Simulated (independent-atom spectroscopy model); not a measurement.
# Ion backscattering of Ca₅Si₄Au₆

Material: Ca₅Si₄Au₆, density 8.048 g/cm³ (from a DFT-relaxed cell). Simulated ion backscattering from a thin film (Rutherford cross sections with L'Ecuyer screening, mean atomic weights, no energy loss or resonances); ideal resolution, and atoms about as light as the ion give no peak.

Input settings:

```yaml
task: "rbs"
elements: ["Ca", "Si", "Au"]
counts: [5, 4, 6]
density: 8.048   # g/cm^3
ion: "H"
ion_energy: 0.3   # MeV
scattering_angle: 160   # deg
```

Conditions: 0.3 MeV ¹H ions, scattering angle 160°.

```csv
energy (keV),assignment,relative intensity,kinematic factor,cross section (b/sr)
261.0,Si,2.2,0.8701,2.98
272.1,Ca,5.6,0.9071,6.06
294.1,Au,100.0,0.9804,90.2
```

Question: How do the shares of the listed intensity compare with the atomic fractions?

Answer: Au: 92.8 % of the intensity, 40.0 % of the atoms; Ca: 5.2 % of the intensity, 33.3 % of the atoms; Si: 2.0 % of the intensity, 26.7 % of the atoms. The Rutherford cross section grows roughly as Z².
